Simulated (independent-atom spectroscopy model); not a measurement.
## X-ray reflectivity of BN / Co / Sn / CaF₂ / GaAs

Calculated: specular X-ray reflectivity by Parratt recursion with Névot-Croce roughness and Henke factors; no beam divergence or background; θ is the grazing angle of incidence, not 2θ. Photon energy 6930.3 eV; layers from the top.

```
layer  density (g/cm³)  thickness (nm)  roughness of its top (nm)
   BN             1.99            19.2                       0.56
   Co             8.44            27.1                       0.53
   Sn             6.81            6.18                       0.61
 CaF₂             2.75            7.57                       0.36
 GaAs             5.32       substrate                       0.16
```

```
θ (°)  log₁₀ R
 0.07     0.00
 0.09     0.00
 0.11     0.00
 0.13     0.00
 0.15     0.00
 0.17     0.00
 0.19     0.00
 0.21     0.00
 0.23    -0.01
 0.25    -0.01
 0.27    -0.01
 0.29    -0.03
 0.31    -0.04
 0.33    -0.04
 0.35    -0.03
 0.37    -0.03
 0.39    -0.04
 0.41    -0.05
 0.43    -0.08
 0.45    -0.18
 0.47    -0.80
 0.49    -1.01
 0.51    -0.85
 0.53    -1.10
 0.55    -1.34
 0.57    -1.28
 0.59    -1.36
 0.61    -1.57
 0.63    -1.65
 0.65    -1.69
 0.67    -1.88
 0.69    -2.19
 0.71    -2.50
 0.73    -2.57
 0.75    -2.47
 0.77    -2.35
 0.79    -2.20
 0.81    -2.05
 0.83    -1.99
 0.85    -2.12
 0.87    -2.57
 0.89    -3.49
 0.91    -2.77
 0.93    -2.41
 0.95    -2.32
 0.97    -2.34
 0.99    -2.44
 1.01    -2.74
 1.03    -3.82
 1.05    -3.25
 1.07    -2.56
 1.09    -2.37
 1.11    -2.47
 1.13    -2.85
 1.15    -3.73
 1.17    -3.94
 1.19    -3.39
 1.21    -3.30
 1.23    -3.34
 1.25    -3.42
```

The reflectivity stays below one half from 0.47° on. Away from its ends the grid shows 6 minima deeper than 0.02 in log₁₀ R, and log₁₀ R is -3.4 at 1.25°.
